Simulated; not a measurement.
Relaxed hypothetical SiGe (space group P-6m2):

```yaml
crystal:
  lattice:
    - [7.32829, 0.00000, 0.00000]
    - [-1.83207, 3.17324, 0.00000]
    - [0.00000, 0.00000, 3.18618]
  atoms:
    - { symbol: Ge, position: [0.00000, 0.00000, 0.00000] }
    - { symbol: Ge, position: [0.50000, 0.00000, 0.00000] }
    - { symbol: Si, position: [0.33333, 0.33333, 0.50000] }
    - { symbol: Si, position: [0.83333, 0.33333, 0.50000] }
```

The atoms are displaced by Q × the pattern below (from a DFPT mode at M = (0.5, 0.0, 0.0), largest move 1; Q in Å), at fixed cell. (q is in reciprocal vectors of the primitive cell; the cell shown is doubled to hold the pattern.)

```csv
atom,x,y,z
Ge1,0.000,0.000,0.388
Ge2,0.000,0.000,-0.388
Si3,0.000,0.000,1.000
Si4,0.000,0.000,-1.000
```

Level of theory: PBE (plane waves to 420 eV, PAW, scalar-relativistic). k mesh 15×15×15 (Γ-centred), Fermi-Dirac smearing 0.05 eV. E stands for the smeared free energy. With partly filled bands, energies and forces of such displacements shift with the k mesh and the smearing. SiGe was placed on the given prototype; in this space group it isn't among the measured cells at hand, so it is a hypothetical phase, unless it forms under other conditions. SiGe was relaxed with its symmetry unable to fall. ΔE is measured from the undisplaced structure.

```json
[
 {"Q (Å)": "-0.100", "ΔE (meV/cell)": "22.3"},
 {"Q (Å)": "-0.067", "ΔE (meV/cell)": "10.0"},
 {"Q (Å)": "-0.033", "ΔE (meV/cell)": "2.5"},
 {"Q (Å)": "0.000", "ΔE (meV/cell)": "0.0"},
 {"Q (Å)": "0.033", "ΔE (meV/cell)": "2.5"},
 {"Q (Å)": "0.067", "ΔE (meV/cell)": "10.0"},
 {"Q (Å)": "0.100", "ΔE (meV/cell)": "22.3"}
]
```

**Question.** Which DFPT wavenumber at M = (0.5, 0.0, 0.0) belongs to this mode?
A. 123 cm⁻¹
B. 230 cm⁻¹
C. 31 cm⁻¹
D. 147 cm⁻¹

**Answer.** A, 123 cm⁻¹. The curvature of the scan gives 125 cm⁻¹

(A displaced cell: forces are minus the slopes of the energy, force constants its curvatures, and phonons follow from these.)
